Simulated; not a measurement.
Q: YOF in space group R-3m (No. 166; Y on 6c, O on 6c, F on 6c) is relaxed with the unnamed program at the PBEsol level (PAW). What lattice parameters of the conventional cell result?

A: a = 3.774 Å, c = 18.819 Å.

Q: Give the free coordinates with the occupied sites.

A: In one choice of origin and axes:

```tsv
atom	site	symmetry	x	y	z
Y	6c	3m	0.0000	0.0000	0.2587
O	6c	3m	0.0000	0.0000	0.3785
F	6c	3m	0.0000	0.0000	0.1302
```

Q: Is it a metal or does it have a gap at this level?

A: A gap of 4.96 eV.

The workflow started from a Materials Project entry (that database holds measured and hypothetical structures alike); the Crystallography Open Database files this formula in space group No. 166, but the cells were not matched. Its standing as an ambient phase is unchecked. The PBEsol relaxation kept the symmetry of its start; whether a distortion lowers the energy is not shown. No spin polarisation was allowed. Scalar-relativistic: spin–orbit coupling is off unless named, which matters more the heavier the elements.

Potentials: the earlier of the program's two PAW sets. The files were generated under PBE; for other functionals the program regenerates the frozen cores, and for LDA and PBEsol the local potential too.
